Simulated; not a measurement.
A starting guess for GaGe5Si26:

```xyz
32
Lattice="7.7357 5.4700 0.0000 -7.7357 5.4700 0.0000 -7.7357 0.0000 7.7357" Properties=species:S:1:pos:R:3 pbc="T T T"
Ga     0.0000     2.7350     0.0000
Ge    -3.8679     8.2050     3.8679
Ge     0.0000     8.2050     0.0000
Ge    -3.8679     2.7350     3.8679
Ge    -9.6697     5.4700     5.8018
Ge     1.9339     5.4700     1.9339
Si    -7.7357     6.8375     5.8018
Si    -3.8679     1.3675     1.9339
Si    -7.7357     1.3675     5.8018
Si    -3.8679     6.8375     1.9339
Si    -1.9339     5.4700     5.8018
Si    -5.8018     5.4700     1.9339
Si     1.9339     4.1025     0.0000
Si    -9.6697     4.1025     3.8679
Si    -5.8018     4.1025     0.0000
Si    -1.9339     4.1025     3.8679
Si    -7.7357     2.7350     3.8679
Si     3.8679     2.7350     0.0000
Si     0.0000     2.7350     3.8679
Si    -3.8679     2.7350     0.0000
Si    -3.8679     6.8375     5.8018
Si     0.0000     1.3675     1.9339
Si    -3.8679     1.3675     5.8018
Si     0.0000     6.8375     1.9339
Si    -5.8018     5.4700     5.8018
Si    -1.9339     0.0000     1.9339
Si    -5.8018     0.0000     5.8018
Si    -1.9339     5.4700     1.9339
Si    -5.8018     4.1025     3.8679
Si     5.8018     4.1025     0.0000
Si     1.9339     4.1025     3.8679
Si    -1.9339     4.1025     0.0000
```

### Question
What pressure and largest force component does DFT-PBE with PAW potentials find here?

### Answer
2.3 GPa and 0.40 eV/Å.

### Question
Cell and atoms are relaxed under the start's symmetry. What changes?

### Answer
The volume grows by 2.7 % and the energy changes by -8 meV/atom; space group C2. Structure at the end of this first relaxation, on a 5×5×5 k-mesh:
```xyz
32
Lattice="7.8073 5.5144 -0.0056 -7.8073 5.5144 0.0056 -7.8130 0.0000 7.8128" Properties=species:S:1:pos:R:3 pbc="T T T"
Ga     0.0000     2.7427     0.0000
Ge    -3.9065     8.2600     3.9064
Ge     0.0000     8.2841     0.0000
Ge    -3.9065     2.7687     3.9064
Ge    -9.7691     5.5129     5.8711
Ge     1.9562     5.5129     1.9417
Si    -7.7798     6.8922     5.8470
Si    -3.8687     1.3850     1.9338
Si    -7.8178     1.3635     5.8382
Si    -3.9196     6.8790     1.9291
Si    -1.9482     5.5154     5.8496
Si    -5.8648     5.5154     1.9632
Si     1.9669     4.1267    -0.0368
Si    -9.7415     4.1288     3.8853
Si    -5.8364     4.1598     0.0124
Si    -1.9293     4.1516     3.9084
Si    -7.8100     2.7466     3.9075
Si     3.9056     2.7684    -0.0036
Si    -0.0030     2.7466     3.9053
Si    -3.9056     2.7684     0.0036
Si    -3.8934     6.8790     5.8836
Si     0.0049     1.3635     1.9746
Si    -3.9442     1.3850     5.8790
Si    -0.0331     6.8922     1.9658
Si    -5.8405     5.5157     5.8560
Si    -1.9364    -0.0004     1.9514
Si    -5.8766    -0.0004     5.8613
Si    -1.9725     5.5157     1.9568
Si    -5.8837     4.1516     3.9044
Si     5.8364     4.1598    -0.0124
Si     1.9286     4.1288     3.9275
Si    -1.9669     4.1267     0.0368
```

The start of the workflow was typed in or built on a structure type; neither database checked (COD, Materials Project) lists it. Whether it is the stable phase at ambient conditions was not checked. The PBE relaxation kept the symmetry of its start; its stability against distortions is not shown here.

Potentials: the later of the program's two PAW sets.
